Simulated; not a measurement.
Polymorphs of ZnO, each relaxed with plane-wave PAW LDA:

A: rock salt (Fm-3m)
a = 4.213 Å, b = 4.213 Å, c = 4.213 Å, α = 90.00°, β = 90.00°, γ = 90.00°

```
atom  site  symmetry       x       y       z
----  ----  --------  ------  ------  ------
O       4a      m-3m  0.0000  0.0000  0.0000
Zn      4b      m-3m  0.5000  0.5000  0.5000
```

B: wurtzite (P6_3mc)
a = 3.187 Å, b = 3.187 Å, c = 5.153 Å, α = 90.00°, β = 90.00°, γ = 120.00°

| atom | site | symmetry | x | y | z |
|---|---|---|---|---|---|
| Zn | 2b | 3m. | 0.6667 | 0.3333 | 0.0018 |
| O | 2b | 3m. | 0.3333 | 0.6667 | 0.1234 |

C: P6_3/mmc
a = 3.2028 Å, b = 3.2028 Å, c = 5.8471 Å, α = 90.00°, β = 90.00°, γ = 120.00°

```tsv
atom	site	symmetry	x	y	z
Zn	2b	-6m2	0.0000	0.0000	0.2500
O	2c	-6m2	0.3333	0.6667	0.2500
```

Q: Put the candidates in order of energy per atom at 0 K, lowest first, for LDA.

A: B (+0 meV/atom), A (+110 meV/atom), C (+294 meV/atom)

Q: Give each one's gap.

A: A 1.11 eV; B 0.80 eV; C 0.70 eV.

Not the usual ambient phase: A; C. Weakly bound layers, chains or molecules computed without a dispersion correction, so cells and soft constants are ill determined: C. All cells were relaxed under the symmetry of their starts (and spin orders); stability against distortions was not tested throughout.

Energies hold the estimated change up to a 700 eV cutoff; steps of a few meV lie near the error of the meshes.

Potentials: the later of the program's two PAW sets.
